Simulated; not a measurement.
Gd$_{2}$CCl$_{2}$:
```yaml
crystal:
  lattice:
    - [3.75492, 0.00000, 0.00000]
    - [-1.87746, 3.25185, 0.00000]
    - [0.00000, 0.00000, 9.30389]
  atoms:
    - { symbol: Cl, position: [0.33333, 0.66667, 0.83510] }
    - { symbol: Cl, position: [0.66667, 0.33333, 0.16490] }
    - { symbol: Gd, position: [0.33333, 0.66667, 0.35283], spin: 7.1 }
    - { symbol: Gd, position: [0.66667, 0.33333, 0.64717], spin: 7.1 }
    - { symbol: C, position: [0.00000, 0.00000, 0.50000], spin: -0.2 }
```

Relaxed with r²SCAN+D4. Special points in fractions of this cell's reciprocal vectors: Γ (0.000, 0.000, 0.000); M (0.500, 0.000, 0.000); K (0.333, 0.333, 0.000); A (0.000, 0.000, 0.500); L (0.500, 0.000, 0.500); H (0.333, 0.333, 0.500).

Problem. List the band energies nearest the valence-band maximum at these points for the unnamed program at the r²SCAN+D4 level (PAW).

Solution. In eV from the valence-band maximum; about four levels below and three above (degenerate sets whole), none deeper than 8.9 eV; points with the same levels are listed once.

```tsv
k	below	above
Γ ↑	-3.07 -3.07 -0.74 0.00 0.00	2.75 2.75 3.09
M ↑	-3.26 -1.26 -0.31 -0.04	0.65 4.26 5.53
K ↑	-3.59 -3.59 -1.02 -1.02 -0.31	3.20 3.61 3.61
A ↑	-3.00 -3.00 -1.09 -0.02 -0.02	2.76 2.76 3.03
L ↑	-3.39 -1.39 -0.35 -0.01	0.75 4.20 5.54
H ↑	-3.56 -3.56 -1.03 -1.03 -0.32	3.32 3.72 3.72
Γ ↓	-3.30 -3.30 -3.30 -3.30 -0.96 -0.32 -0.32	2.71 2.84 2.97 2.97
M ↓	-3.43 -1.03 -0.16 -0.14	1.36 2.91 2.96
K ↓	-3.66 -3.66 -0.71 -0.71 -0.22	2.73 2.73 2.81
A ↓	-3.22 -3.22 -1.22 -0.33 -0.33	2.71 2.85 2.97 2.97
L ↓	-3.50 -1.14 -0.17 -0.13	1.47 2.89 2.90
H ↓	-3.68 -3.68 -0.70 -0.70 -0.22	2.74 2.74 2.82
```

Space group P-3m1. The workflow started from an entry of the Crystallography Open Database (COD). Its standing as an ambient phase is unchecked. The r²SCAN+D4 relaxation kept the symmetry of its start; whether a distortion lowers the energy is not shown. The final state is ferromagnetic, chosen from 2 collinear starts compared on coarse meshes (ties went to the first, and starts can fall back to one state), not a proven ground state. The 4f shell is in the valence, and the state reached may lie above the lowest one. Other orbital occupations within this spin state were not tried. No Hubbard U is applied. Spin–orbit coupling is left out wherever it is not named.

Potentials: the later of the program's two PAW sets.
